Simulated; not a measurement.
Relaxed hypothetical Al2O3 (space group Amm2):

```xyz
5
Lattice="2.8227 0.0000 0.0000 0.0000 2.6630 4.1524 0.0000 -2.6630 4.1524" Properties=species:S:1:pos:R:3 pbc="T T T"
Al     0.0000     0.0000     0.7330
Al     1.4113     0.0000     6.1719
O      1.4113    -1.4711     5.2238
O      1.4113     1.4711     5.2238
O      0.0000     0.0000     7.2170
```

A phonon eigenvector at Γ is frozen into this cell: atom i moves by Q times the vector below, so Q is the largest atomic displacement, in Å. The cell is held.

```tsv
atom	x	y	z
Al1	0.000	0.000	0.023
Al2	0.000	0.000	-0.281
O3	0.000	0.924	0.382
O4	0.000	-0.924	0.382
O5	0.000	0.000	-0.329
```

Computed with PBEsol (plane waves to 420 eV, PAW, scalar-relativistic). k mesh 12×8×8 (Γ-centred), Fermi-Dirac smearing 0.05 eV. The energy includes the smearing's −TS. Al2O3 was placed on the given prototype; in this space group it isn't among the measured cells at hand, so it is a hypothetical phase, unless it forms under other conditions; the measured ambient cells at hand have space group No. 167. Al2O3 was relaxed with its symmetry unable to fall. The relaxation of Al2O3 began in Cc and ended in this group. ΔE is measured from the undisplaced structure.

| Q (Å) | ΔE (meV/cell) |
|---|---|
| -0.1000 | 467 |
| -0.0833 | 326 |
| -0.0667 | 210 |
| -0.0500 | 119 |
| -0.0333 | withheld |
| -0.0167 | 13 |
| 0.0000 | 0 |
| 0.0167 | 14 |
| 0.0333 | 56 |
| 0.0500 | 127 |
| 0.0667 | 228 |
| 0.0833 | 362 |
| 0.1000 | 529 |

Problem. Fit a polynomial form (powers 2, 3, 4) to the given rows and predict ΔE at Q = -0.0333.

Solution. Least squares on the 12 given rows: ΔE = (48930)·Q² + (31010)·Q³ + (87820)·Q⁴, in meV/cell with Q in Å; root-mean-square residual 0.3 meV/cell. At -0.0333 the fit gives 53 meV/cell; the calculation gives 53 meV/cell, the same to the digits shown. The quadratic term alone would give 54 meV/cell.

(For displaced atoms, the force is minus the slope of the energy, and its curvature is a force constant, which sets phonon frequencies.)
